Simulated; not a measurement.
# HfMo: what symmetry allows forces and stress to be

```
Hf Mo
1.0
     1.63063   -2.48713    0.01538
     1.63063    2.48713   -0.01538
     0.00000   -0.02766    4.34086
Hf Mo
1 1
Direct
  0.00072 0.99928 0.00670
  0.49928 0.50072 0.49330
```

Theory: DFT PBE, scalar-relativistic, plane waves, PAW.

Plane waves to 420 eV, a k mesh through Γ of 14×14×8 on the computed 2-atom cell and Gaussian smearing (0.10 eV); no spin polarisation.

This distorted cell has space group Cm, with 2 operations.

Question: Without a calculation: in which directions can each atom feel a force?

Answer: A force must be left unchanged by every operation that keeps its atom in place, so it lies in the space that those operations leave fixed. Atoms that the group maps onto each other feel forces of one size.
| atom | site symmetry | operations at the site | equivalent to atom | allowed force (Cartesian) |
| --- | --- | --- | --- | --- |
| Hf1 | m | 2 | 1 | in the plane normal to (1.00, 0.00, 0.00) |
| Mo2 | m | 2 | 2 | in the plane normal to (1.00, 0.00, 0.00) |

That leaves 4 independent force components of 6, tied by 2 conditions that the forces sum to zero, so 2 remain. A relaxation in this cell that keeps the symmetry moves the atoms in these directions alone.

Question: And the stress tensor?

Answer: It must be invariant under the point group, which leaves 4 independent components: xz, xy vanish.

Question: Do the computed values obey this?

Answer: Yes. Forces (eV/Å):
```
Hf1  0.000  0.011 -0.521
Mo2  0.000 -0.011  0.521
```

Stress (GPa, compression positive, xx yy zz yz xz xy): 10.00 3.86 11.41 0.72 0.00 0.00. The program imposes the same operations on density, forces and stress, so this confirms the analysis and is no independent test of the calculation.

Spin–orbit coupling is left out, which can shift energies with elements as heavy as these.

Time and hardware: the PBE single point behind this (2 atoms in its input) took 58 s on one thread (processor not recorded). Command: `dft run input.yaml --threads 1 --pin off --max-ram 1331MiB --backend cpu --events-out ev --progress --plain --runs-dir out`. The program was a development build.
